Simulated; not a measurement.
SrMgF$_{4}$:
```cif
data_F16Mg4Sr4
_chemical_formula_sum 'Sr4 Mg4 F16'
_space_group_name_H-M_alt 'Cmc21'
_space_group_IT_number 36
_space_group_name_Hall 'C 2c -2'
_cell_length_a 3.93006
_cell_length_b 14.48454
_cell_length_c 5.60629
_cell_angle_alpha 90.000
_cell_angle_beta 90.000
_cell_angle_gamma 90.000
loop_
_atom_site_label
_atom_site_type_symbol
_atom_site_symmetry_multiplicity
_atom_site_Wyckoff_symbol
_atom_site_fract_x
_atom_site_fract_y
_atom_site_fract_z
_atom_site_occupancy
Sr1 Sr 4 a 0.00000 0.65981 0.03924 1
Mg1 Mg 4 a 0.00000 0.08399 0.59485 1
F1 F 4 a 0.00000 0.16142 0.30814 1
F2 F 4 a 0.00000 0.03528 0.93378 1
F3 F 4 a 0.00000 0.20214 0.78723 1
F4 F 4 a 0.00000 0.41417 0.11975 1
```
(The calculation used a cell of 12 atoms; values per cell refer to that cell.)

Relaxed at zero pressure with plane-wave PAW PBEsol.

**Question.** The volume is raised by 6 % and shape and atoms relax at that volume. What pressure results, and how do the axes share the change?

**Answer.** -3.5 GPa; a 1.0 %, b 3.2 %, c 1.7 %; the energy rises by 9 meV/atom.

**Question.** The gap sampled on the k-mesh is 6.81 eV before. And after?

**Answer.** 6.49 eV.

**Question.** Give the new structure.

**Answer.** 
Space group Cmc2₁ (No. 36); a = 3.9695 Å, b = 14.9478 Å, c = 5.7012 Å, α = β = γ = 90.00°

```json
[
 {"atom": "Sr", "site": "4a", "symmetry": "m..", "x": "0.0000", "y": "0.6622", "z": "0.0376"},
 {"atom": "Mg", "site": "4a", "symmetry": "m..", "x": "0.0000", "y": "0.0826", "z": "0.5954"},
 {"atom": "F", "site": "4a", "symmetry": "m..", "x": "0.0000", "y": "0.1585", "z": "0.3074"},
 {"atom": "F", "site": "4a", "symmetry": "m..", "x": "0.0000", "y": "0.0340", "z": "0.9316"},
 {"atom": "F", "site": "4a", "symmetry": "m..", "x": "0.0000", "y": "0.2006", "z": "0.7851"},
 {"atom": "F", "site": "4a", "symmetry": "m..", "x": "0.0000", "y": "0.4117", "z": "0.1259"}
]
```

The phase is kept; no other phase was compared at this pressure.

Space group Cmc2_1. The workflow started from a Materials Project entry (that database holds measured and hypothetical structures alike); the Crystallography Open Database files this formula in space group No. 36, but the cells were not matched. Whether it is the stable phase at ambient conditions was not checked. The cell was relaxed with PBEsol under the symmetry of its start; of distortions, only those at the zone centre were tested. Spin–orbit coupling is left out wherever it is not named.

Potentials: the earlier of the program's two PAW sets. The files were generated under PBE; for other functionals the program regenerates the frozen cores, and for LDA and PBEsol the local potential too.
